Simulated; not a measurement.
ZnCu$_{2}$GeS$_{4}$ in space group I-4 (No. 82; Pearson symbol tI16), DFT-r²SCAN with PAW potentials. The conduction-band minimum lies at Γ, with 1 equivalent valley. Second derivatives d²E/dk² of the lowest band at one valley (eV·Å²), along Cartesian directions:

```csv
direction,d²E/dk²
[100],41.75
[010],41.75
[001],42.86
[110],41.69
[101],42.25
[011],42.25
```

Q: Find the principal effective masses, the density-of-states mass and the conductivity mass.

A: Off-diagonal terms follow from H_xy = H[110] − (H_xx + H_yy)/2, and m*/mₑ = 7.620 eV·Å² over each eigenvalue: 0.18, 0.18, 0.18. One valley's DOS mass (m₁m₂m₃)^(1/3) = 0.18, conductivity mass 3/(Σ 1/mᵢ) = 0.18 mₑ.

Q: What effective density of states Nc follows at 300 K for parabolic valleys?

A: Nc = 2.509e19 × 1 × (0.18)^(3/2) ≈ 1.9e18 cm⁻³.

The cell was relaxed with r²SCAN under the symmetry of its start. The run is not spin-polarised. Scalar-relativistic: spin–orbit coupling is off unless named, which matters more the heavier the elements.

Potentials: the later of the program's two PAW sets.

Edges and masses are those of Kohn–Sham bands, whose gap is no quasiparticle gap.
